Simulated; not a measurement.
Phonons of a relaxed structure of Mo by density-functional perturbation theory (low response-accuracy setting, no LO–TO term) at Γ and zone-boundary points with q components 0 or ½ of the primitive reciprocal vectors. Method: PBE (plane waves to 420 eV, PAW, scalar-relativistic). Γ-centred k-mesh 22×22×22, Fermi–Dirac smearing 0.05 eV. The values are rounded to 5 cm⁻¹; in metals and narrow-gap cells they move by 10 % and more with mesh and smearing.

```xyz
1
Lattice="-1.5804 1.5804 1.5804 1.5804 -1.5804 1.5804 1.5804 1.5804 -1.5804" Properties=species:S:1:pos:R:3 pbc="T T T"
Mo     0.0000     0.0000     0.0000
```

Space group Im-3m (No. 229), bcc (W type).

```csv
q,wavenumbers (cm⁻¹; i marks imaginary)
Γ,0 (×3)
"N (½, 0, 0)","120, 195, 260"
"H (½, ½, ½)",150 (×3)
```

What do these wavenumbers say about the structure?

No instability shows at these points (nothing beyond 15i cm⁻¹, the threshold used here). Other wavevectors were not sampled, so this does not prove stability.

No spin polarisation in the result.
